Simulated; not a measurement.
In DFT-PBE with PAW potentials, LaZrNO2 in the orthorhombic phase (I2_12_12_1; Pearson symbol oI20) relaxes to a = 5.898 Å, b = 5.920 Å, c = 8.219 Å. Zr has 6 nearest neighbours from 2.09 Å (octahedral). Against the elements it lies at -2.73 eV/atom, with no fitted shifts.

It is gapped at this level: 2.25 eV (indirect). Electrons at the band edge weigh 0.41, 0.66, 2.3 mₑ (principal values). The hole mass is 0.72, 1.2, 3.9 mₑ (principal values).

The bulk modulus is 1610 kbar.

The start of the workflow was typed in or built on a structure type; neither database checked (COD, Materials Project) lists it. Its standing as an ambient phase is unchecked. The PBE relaxation kept the symmetry of its start; its stability against distortions is not shown here. No spin polarisation was allowed. The references are the lowest solids computed at this level, not always the standard phases (solids in place of the gases). Scalar-relativistic: spin–orbit coupling is off unless named, which matters more the heavier the elements.

Potentials: the earlier of the program's two PAW sets.
